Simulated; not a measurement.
This input for PaF2 in the fluorite structure was spoiled on purpose:

```yaml
crystal:
  lattice:
    - [0.0, 3.0002775931, 3.0002775931]
    - [3.0002775931, 0.0, 3.0002775931]
    - [3.0002775931, 3.0002775931, 0.0]
  atoms:
    - { symbol: Pa, position: [0.0, 0.0, 0.0], spin: 2.0 }
    - { symbol: F, position: [0.25, 0.25, 0.25] }
    - { symbol: F, position: [0.75, 0.75, 0.75] }
basis:
  ecutwfc: 420
  ecutrho_ratio: 4
kpoints:
  mp_grid: { grid: [1, 1, 1] }
hamiltonian:
  xc: pbe
  hubbard: { sites: [{ species: Pa, l: f, u_eff: 3.0 }] }
scf:
  occupations: { method: gaussian, width: 0.05 }
  max_iter: 75
output:
  forces: true
  stress: true
magnetization:
  spin_polarized: true
```

Launched as:
```sh
dft run input.yaml --threads 2 --pin off --max-ram 3072MiB --backend cpu --events-out ev --progress --plain --runs-dir out
```

What is wrong with it?

One k-point for a small cell. Against the sound input: kpoints.mp_grid.grid: [8, 8, 8] → [1, 1, 1] (the cap on iterations is only a precaution).

What the program printed:

```
Warning: crystal.symmetry: left for the order of Pa's open 5f shell — unitary ops 48 → 1 (the run's iterations solve that shell at the Γ point alone, where a group saves them nothing, and its lowest order is sought among those that keep no operation: nothing is wrong with the run, but its result does not have the whole symmetry of the cell. A relaxation that reads its state is made as that stands;
```

SCF trace (energy estimate counted from the last row; the run made several SCF loops, for ionic steps, more bands or searches for a lower state, numbered loop.iteration):
```
iteration   ΔE (eV)  density residual (eV)  M (μB)
      1.1    -1.691                 1.53e1   1.024
      1.2     1.262                4.79e-1   1.246
      1.3     1.222                6.43e-2   1.255
      1.4    -0.896                1.35e-1   1.004
      1.5    -0.029                1.24e-1   1.000
      1.6    -0.043                1.70e-1   1.000
      1.7   4.8e-04                1.08e-3   1.000
      1.8   1.6e-04                1.33e-5   1.000
      1.9   3.0e-06                7.96e-6   1.000
     1.10  -5.0e-06                8.17e-6   1.000
     1.11    -1.808                1.92e-1   1.000
        …         …                      …       …
      2.1   1.0e-06                1.28e-9   1.000
      2.2   2.4e-05                1.03e-7   1.000
      2.3     0.000                3.91e-9   1.000
      2.4     0.000               4.39e-10   1.000
```

```
an SCF along what the orbitals of the run's state read of its open shells (or to have them read: on a GPU, or by another smearing), with 47 of the crystal's symmetry operations given up, reached no lower state that the run goes on to. This is no proof of a minimum
SCF converged after 23 iterations
Magnetization: 1.0000 μB (14.0000 up, 13.0000 down)
Absolute magnetization: 1.0899 μB (∫|ρ↑−ρ↓|, with the PAW one-centre terms)
Per-site moments (μB) at R_I (Å): [(0.91547, 1.07181), (-0.00805, 1.07181), (-0.00805, 1.07181)]
Free energy (F): -15268.520848 eV
E sigma→0 (E₀):  -15268.520848 eV
Fermi energy:    11.156323 eV
--- Forces (eV/Å), atoms counted from 1 ---
  atom   1  Pa     0.00000005    -0.00000085    -0.00000042
  atom   2  F     -0.00000410    -0.00000355    -0.00000353
  atom   3  F      0.00000400     0.00000363     0.00000357
--- Stress (GPa, compression-positive) ---
      -11.173443      -0.000021      -0.002773
       -0.000021     -11.173398      -0.008848
       -0.002658      -0.008483      -9.846471
  P = ⅓ Tr σ = -10.7311 GPa (-107.311 kbar)
```

The run converged all the same; its pressure of -11 GPa shows the fault against the sound run's. Its energy lies -983 meV/atom from the sound one.  The run before the change (PBE+U (U_eff = 3 eV on Pa 5f), 420 eV, 8×8×8 mesh) gave:

| run | P (GPa) | gap on the mesh (eV) | cell moment (μB) | largest force component (eV/Å) |
| --- | --- | --- | --- | --- |
| sound | 0.0 | metal | 2.92 | 0.000 |
| spoiled | -10.7 | 0.63 | 1.00 | 0.000 |

The two runs also differ in their start: the sound one had the moments 1.99, 0.00, 0.00 μB typed, and went on from the state of an earlier run.

This is a trial structure made by placing the elements on a prototype's sites, so it needn't be the stable form.

Of that run: With a Hubbard U or exact exchange the result depends on the state in which the open shell ends, and a lower one can't be excluded. The order of the orbitals lowers the symmetry, along an axis that is one of several equivalent ones. Outside insulating oxides and halides a U of this size tends to overlocalise the f electrons and swell the cell by several per cent or more; the magnetism that it makes in a metal isn't a prediction either.

Time and hardware: of two timed runs behind this (inputs of 3 atoms), the shorter needed 9.3 s of wall time and the longer 50 s, on 2 threads (processor not recorded). The program was a development build.
